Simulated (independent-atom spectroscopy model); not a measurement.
Simulated ion backscattering from a thin film (Rutherford cross sections with L'Ecuyer screening, mean atomic weights, no energy loss or resonances); ideal resolution, and atoms about as light as the ion give no peak. Conditions: 2 MeV ⁴He ions, scattering angle 120°.

**Question.** Which composition gives this spectrum?

| energy (keV) | relative intensity |
| --- | --- |
| 1664 | 34.0 |
| 1872 | 100.0 |

In this model the signal per atom, relative to the largest, is 0.170 for the peak at 1664, 1.00 for the peak at 1872.

A. Ta₆Zn₇
B. TaZn₃
C. Ta₂Zn
D. TaZn₂

**Answer.** D. Assignments: 1664 Zn, 1872 Ta. Intensity over signal per atom gives Zn 34.0/0.170 ≈ 200, Ta 100.0/1.00 ≈ 100, in the ratio 2 : 1.
